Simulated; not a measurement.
One crystal and one scan (energy against volume) at two levels, PBE-D3(BJ) (plane waves to 420 eV, PAW, scalar-relativistic) and r2SCAN+rVV10 (plane waves to 500 eV, PAW, scalar-relativistic), each from its own relaxed cell and on its own mesh. The cell shown is that of PBE-D3(BJ).

ZrSe$_{2}$ (CdI2 type)

```
ZrSe2
1.0
    3.73508     0.00000     0.00000
   -1.86754     3.23468     0.00000
    0.00000     0.00000     6.03154
Zr Se
1 2
Cartesian
  0.00000   0.00000   0.00000
  0.00000   2.15645   1.59876
  1.86754   1.07823   4.43277
```

Equation-of-state scan: isotropic scaling of the cell above, V₀ being its volume. The atoms relax within the cell's symmetry.

The energy includes the smearing's −TS. ZrSe2 is run without spin polarisation. ZrSe2 was relaxed with its symmetry unable to fall. With the shape held, the modulus is that of even scaling; a crystal free to change shape is softer. Percentages come from the unrounded values.

Results of PBE-D3(BJ):

- Lattice constant a (Å) = 3.735
- Lattice constant c (Å) = 6.032
- Relaxed volume (Å³/atom) = 24.29
- Band gap of the relaxed cell, no spin-orbit coupling (eV) = 0.02
- Bulk modulus at fixed cell shape B₀ (third-order Birch-Murnaghan fit) (GPa) = 39.2

Task: What does r2SCAN+rVV10 give for the same quantities?

Result: 
```csv
quantity,r2SCAN+rVV10,PBE-D3(BJ) − r2SCAN+rVV10
Lattice constant a (Å),3.788,-0.053 (-1.4 %)
Lattice constant c (Å),6.182,-0.150 (-2.4 %)
Relaxed volume (Å³/atom),25.61,-1.32 (-5.2 %)
"Band gap of the relaxed cell, no spin-orbit coupling (eV)",0.59,-0.57 (-97 %)
Bulk modulus at fixed cell shape B₀ (third-order Birch-Murnaghan fit) (GPa),39.9,-0.7 (-1.8 %)
```

PBE-D3(BJ) gives the lower value for: lattice constant a; lattice constant c; relaxed volume; band gap of the relaxed cell, no spin-orbit coupling; bulk modulus at fixed cell shape B₀. (PBE-D3(BJ)) At this level the bands of ZrSe2 touch or barely overlap; measurements give the solid a gap.

(Under strain, the slope of the energy per volume gives the stress and its curvature an elastic modulus.)
